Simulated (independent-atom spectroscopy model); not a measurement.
Simulated: specular X-ray reflectivity by Parratt recursion with Névot-Croce roughness and Henke factors; no beam divergence or background; θ is the grazing angle of incidence, not 2θ. Photon energy 8047.8 eV (λ = 1.5406 Å).

**Question.** A film of Ag lies on Si (density 2.33 g/cm³, roughness 0.88 nm). What thickness, density and surface roughness give this curve?

```
θ (°)  log₁₀ R
  0.1    -0.02
 0.15    -0.03
  0.2    -0.05
 0.25    -0.07
  0.3    -0.10
 0.35    -0.15
  0.4    -0.27
 0.45    -0.53
  0.5    -1.12
 0.55    -2.14
  0.6    -1.82
 0.65    -1.65
  0.7    -1.78
 0.75    -2.12
  0.8    -2.74
 0.85    -3.45
  0.9    -2.98
 0.95    -2.76
    1    -2.79
 1.05    -2.99
  1.1    -3.40
 1.15    -4.08
  1.2    -4.35
 1.25    -3.93
  1.3    -3.79
 1.35    -3.84
  1.4    -4.06
 1.45    -4.46
  1.5    -5.07
 1.55    -5.32
  1.6    -4.98
 1.65    -4.85
  1.7    -4.91
 1.75    -5.11
  1.8    -5.48
 1.85    -6.02
  1.9    -6.34
 1.95    -6.12
    2    -6.00
 2.05    -6.04
  2.1    -6.23
 2.15    -6.57
  2.2    -7.04
 2.25    -7.41
  2.3    -7.33
 2.35    -7.23
  2.4    -7.28
 2.45    -7.45
  2.5    -7.75
 2.55    -8.16
```

**Answer.** The curve was made with thickness 12 nm, density 9.31 g/cm³ and roughness 0.81 nm. In a fit the fringe spacing fixes the thickness, the fringe contrast, and the critical angle where the film's is the higher one, the density, and the decay at high angle the roughness. Three successive clear minima on this grid, from 1.55° to 2.25°, give λ/(2Δsin θ) ≈ 13 nm without a refraction correction.
